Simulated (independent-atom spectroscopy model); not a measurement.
Simulated microprobe data: single-scattering Monte Carlo (8000 tracks, Dirac elastic cross sections, Joy-Luo stopping), k-ratios against notional pure-element standards, absorption on the way out, no fluorescence or Coster-Kronig feeding. H to Be give no line.

Problem. At 15 keV and take-off angle 40° a compound of density 8.068 g/cm³ gives the k-ratios Sm Lα 0.310, Fe Kα 0.692. It holds only these elements. What is its simplest formula?

Solution. The composition follows by iterating the matrix correction: SmFe₅, with mass fractions Sm 35.0 %, Fe 65.0 %. The matrix corrections, mass fraction over k-ratio, are Sm 1.13, Fe 0.94; the escaping fractions of the generated X-rays are Sm 0.97, Fe 0.98.

Run: 0.51 s of CPU time on 1 thread of Intel(R) Xeon(R) Processor @ 2.60GHz (shared host), peak memory 0.87 GiB. The time includes the standards where they had not yet been cached.
